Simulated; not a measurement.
Input file for the program:

Input:
```yaml
crystal:
  lattice:
    - [0.0, 2.8807026528, 2.8807026528]
    - [2.8807026528, 0.0, 2.8807026528]
    - [2.8807026528, 2.8807026528, 0.0]
  atoms:
    - { symbol: Ge, position: [0.0, 0.0, 0.0] }
    - { symbol: Ge, position: [0.25, 0.25, 0.25] }
kpoints:
  mp_grid: { grid: [12, 12, 12] }
basis: { xc_grid: 2 }
hamiltonian:
  xc: pbe
  pseudopotentials: { kind: paw }
scf:
  occupations: { method: gaussian, width: 0.05 }
relax:
  f_tol: 0.002
  max_steps: 60
  cell: { stress_tol: 0.008 }
output: { eigenvalues: true }
```

Output (shortened):

```
Pseudopotential: Ge, paw, valence charge 14
Functional definition: PBE
Crystal: 2 atoms, lattice volume = 47.811 Å³
Basis set: ecut = 420 eV, 941 PW (Γ), exchange–correlation on 60×60×60 points (8 copies of the dense FFT grid, shifted against one another)
Bands: 18, of which v1, the nominal top of the filled ones, is band 14 counted from 1 (13 counted from 0)
Symmetry: 48 space group operations
Space group: Fd-3m (ITA 227), of the structure as read, at distance tolerance 3.6e-5 Å
k-points: 72 of 1728
SCF iter   1: F=—  HF=-8589.967416 eV  |F-HF|=—  |Δ(HF+E_count)|=         —  Δρ=1.55e-3  dr2=1.48e-3  ethr=1.77e-3  ⟨swp⟩=5.9  Hψ=6163  notcnv=0
preconditioner: auto → none
SCF iter   2: F=—  HF=-8589.967011 eV  |F-HF|=—  |Δ(HF+E_count)|=   4.05e-4  Δρ=9.25e-4  dr2=3.44e-4  ethr=5.28e-6  ⟨swp⟩=2.0  Hψ=2692  notcnv=0
SCF iter   3: F=—  HF=-8589.967063 eV  |F-HF|=—  |Δ(HF+E_count)|=   5.23e-5  Δρ=2.79e-4  dr2=3.22e-5  ethr=1.23e-6  ⟨swp⟩=2.0  Hψ=2306  notcnv=0
SCF iter   4: F=—  HF=-8589.967084 eV  |F-HF|=—  |Δ(HF+E_count)|=   2.10e-5  Δρ=8.41e-5  dr2=2.87e-6  ethr=1.15e-7  ⟨swp⟩=2.0  Hψ=2303  notcnv=0
SCF iter   5: F=—  HF=-8589.967086 eV  |F-HF|=—  |Δ(HF+E_count)|=   1.94e-6  Δρ=1.49e-5  dr2=5.29e-8  ethr=1.03e-8  ⟨swp⟩=2.0  Hψ=2307  notcnv=0
SCF iter   6: F=-8589.967086 eV  HF=-8589.967086 eV  |F-HF|=1.75e-9  |Δ(HF+E_count)|=   4.63e-9  Δρ=1.83e-6  dr2=8.05e-10  ethr=1.89e-10  ⟨swp⟩=5.0  Hψ=5062  notcnv=0
SCF 1 converged in 6 iterations: F = -8589.967086 eV  dr2 = 8.05e-10
relax step   1: F+E_penalty+E_count = -8589.96708585 eV  Δ(F+E_penalty+E_count) = +0.000e0 eV  max|allowed force component| = 1.156e-18 eV/Å  Δτ_max = 0.0000 Å  P = -0.015 GPa  Ω = 47.811 Å³  (6 SCF iters, dr2 threshold 1.00e-7 eV, accepted)
Crystal: 2 atoms, lattice volume = 47.800 Å³
iter 1 solved again at ethr=2.49e-10 eV; its pass at ethr=3.10e-3 eV (dr2=6.98e-8 eV) is discarded
SCF iter   1: F=—  HF=-8589.967089 eV  |F-HF|=—  |Δ(HF+E_count)|=         —  Δρ=9.09e-6  dr2=4.50e-8  ethr=2.49e-10  ⟨swp⟩=2.0  Hψ=7057  notcnv=0
preconditioner: auto → none
SCF iter   2: F=—  HF=-8589.967088 eV  |F-HF|=—  |Δ(HF+E_count)|=   9.70e-7  Δρ=4.38e-6  dr2=9.37e-9  ethr=1.61e-10  ⟨swp⟩=1.0  Hψ=1296  notcnv=0
SCF iter   3: F=-8589.967088 eV  HF=-8589.967088 eV  |F-HF|=1.24e-10  |Δ(HF+E_count)|=   1.76e-9  Δρ=5.47e-7  dr2=1.22e-10  ethr=2.06e-12  ⟨swp⟩=3.0  Hψ=5179  notcnv=0
SCF 2 converged in 3 iterations: F = -8589.967088 eV  dr2 = 1.22e-10
relax step   2: F+E_penalty+E_count = -8589.96708802 eV  Δ(F+E_penalty+E_count) = -2.178e-6 eV  max|allowed force component| = 2.776e-17 eV/Å  Δτ_max = 0.0000 Å  P = -0.002 GPa  Ω = 47.800 Å³  energy of the carried Pulay correction = +1.611e-6 eV  (3 SCF …
Crystal: 2 atoms, lattice volume = 47.800 Å³
iter 1 solved again at ethr=1.95e-7 eV; its pass at ethr=3.10e-3 eV (dr2=5.47e-5 eV) is discarded
SCF iter   1: F=—  HF=-8589.967084 eV  |F-HF|=—  |Δ(HF+E_count)|=         —  Δρ=1.40e-6  dr2=6.13e-10  ethr=1.95e-7  ⟨swp⟩=2.6  Hψ=9061  notcnv=0
preconditioner: auto → none
SCF iter   2: F=—  HF=-8589.967084 eV  |F-HF|=—  |Δ(HF+E_count)|=   1.54e-7  Δρ=9.31e-7  dr2=1.67e-10  ethr=2.19e-12  ⟨swp⟩=3.0  Hψ=3304  notcnv=0
SCF iter   3: F=—  HF=-8589.967084 eV  |F-HF|=—  |Δ(HF+E_count)|=  2.38e-10  Δρ=4.44e-7  dr2=2.90e-11  ethr=5.95e-13 (applied; sched 1.00e-12)  ⟨swp⟩=2.0  Hψ=2215  notcnv=0
SCF iter   4: F=—  HF=-8589.967084 eV  |F-HF|=—  |Δ(HF+E_count)|=  7.28e-12  Δρ=2.09e-7  dr2=1.16e-11  ethr=1.03e-13 (applied; sched 1.00e-12)  ⟨swp⟩=2.0  Hψ=2307  notcnv=0
SCF iter   5: F=—  HF=-8589.967084 eV  |F-HF|=—  |Δ(HF+E_count)|=  9.09e-12  Δρ=9.75e-8  dr2=2.32e-12  ethr=4.13e-14 (applied; sched 1.00e-12)  ⟨swp⟩=2.0  Hψ=2156  notcnv=0
SCF iter   6: F=-8589.967084 eV  HF=-8589.967084 eV  |F-HF|=5.46e-12  |Δ(HF+E_count)|=  5.46e-12  Δρ=3.65e-8  dr2=2.84e-13  ethr=1.00e-12  ⟨swp⟩=2.6  Hψ=4943  notcnv=0
SCF 3 converged in 6 iterations: F = -8589.967084 eV  dr2 = 2.84e-13
relax step   3: F+E_penalty+E_count = -8589.96708378 eV  Δ(F+E_penalty+E_count) = +4.243e-6 eV  max|allowed force component| = 7.401e-17 eV/Å  Δτ_max = 0.0000 Å  P = -0.002 GPa  Ω = 47.800 Å³  stress off target by 2.41e-3 GPa  SCF on the basis re-selected at …
basis re-selected at this cell: Δ(F+E_penalty+E_count) = +4.243e-6 eV, ΔP = +0.000 GPa vs the last step
the relaxation is at rest under the 48 symmetry operations that the run kept from its start: a minimum is not shown …
SCF converged after 6 iterations
Stability not checked: this state was not tested for a lower state beside it, because too few of the mixer's solves of this state at the end of the SCF gave a …
Free energy (F): -8589.967084 eV
Harris-Foulkes:  -8589.967084 eV  (|F-HF|=5.46e-12)
Internal energy: -8589.966986 eV  (E = F + TS)
E sigma→0 (E₀):  -8589.967035 eV
Entropy (-TS):   -0.000098 eV (-0.049 meV/atom)
Fermi energy:    7.866621 eV
--- Per-component energies (eV) ---
  E_band       = -315.497299
  E_kinetic    = 221.725900
  E_local      = -5018.270351  (includes V_loc(G=0)·N_el)
  E_nonlocal   = 836.377385
  E_hartree    = 2199.069613
  E_xc         = -150.587587
  E_vxc        = -128.459875  (∫ρ·V_xc dr)
  E_paw        = -4039.271720  (= ΣΔE_a)
  E_vpaw       = -625.010411  (= ΣTr[D̂ρ^β])
  E_aug_tail   = 0.000780  (compensation charges beyond the density's cutoff)
  E_ewald      = -2639.011008
  E_smearing   = -0.000098  (= −TS)
  E_closure    =  0.000000  (closes the sum)
  Σ components = -8589.967084   (vs F -8589.967084, Δ=0.00e0)
  [band-id]    e_kinetic+e_local+e_nonlocal+2·e_hartree+e_vxc+e_vpaw+e_augmentation_tail = -315.497344   (vs E_band -315.497299, Δ=-4.49e-5)
--- Forces (eV/Å), atoms counted from 1 ---
  atom   1  Ge     0.00000000     0.00000000     0.00000000
  atom   2  Ge     0.00000000     0.00000000     0.00000000
  max |Σ_I F_I| component: 3.70e-17 eV/Å
--- Stress (GPa, compression-positive) ---
       -0.002412       0.000000       0.000000
        0.000000      -0.002412       0.000000
        0.000000       0.000000      -0.002412
  P = ⅓ Tr σ = -0.0024 GPa (-0.024 kbar)
--- Band table (eV; the first three rows and the last of 72) ---
  k-point 0: bands = ["-16.8556", "-16.8556", "-16.8556", "-16.8240", "-16.8240", "-16.6399", "-16.6399", "-16.6399", "-16.6314", "-16.6314", "-4.4959", "7.4210", "7.8758", "7.8758", "7.8758", "10.4008", "10.4008", "10.4008"]
  k-point 1: bands = ["-16.8592", "-16.8592", "-16.8546", "-16.8190", "-16.8190", "-16.6468", "-16.6468", "-16.6411", "-16.6253", "-16.6253", "-4.4153", "6.1905", "7.7213", "7.7213", "8.5804", "10.6088", "10.6088", "10.7345"]
  k-point 2: bands = ["-16.8658", "-16.8658", "-16.8517", "-16.8090", "-16.8090", "-16.6562", "-16.6562", "-16.6443", "-16.6178", "-16.6178", "-4.1768", "4.6719", "7.3891", "7.3891", "8.6257", "11.0526", "11.0526", "11.8108"]
  k-point 71: bands = ["-16.8971", "-16.8971", "-16.7732", "-16.7732", "-16.7316", "-16.7316", "-16.7040", "-16.7040", "-16.5832", "-16.5832", "-0.7311", "-0.7311", "4.2238", "4.2238", "11.9794", "11.9794", "12.5532", "12.5532"]
--- Relaxed structure (2 steps of the walk, 2 accepted, 1 SCFs on fresh bases) ---
  F+E_penalty+E_count = -8589.96708378 eV   max|allowed force component| = 7.401e-17 eV/Å   (the final SCF, on the basis selected at the relaxed cell)
  cell:  # Å, volume = 47.8005 Å³
    - [0.0, 2.88049660371803, 2.88049660371803]
    - [2.88049660371803, 0.0, 2.88049660371803]
    - [2.88049660371803, 2.88049660371803, 0.0]
  atoms:
    - { symbol: Ge, position: [0.0, 0.0, 0.0] }
    - { symbol: Ge, position: [0.25, 0.25, 0.25] }
```

Cost: very roughly 10 core-seconds on shared cores.

The cell was relaxed with PBE under the symmetry of its start. Spin–orbit coupling is left out wherever it is not named.

Potentials: the later of the program's two PAW sets.

The program is a plane-wave DFT code.
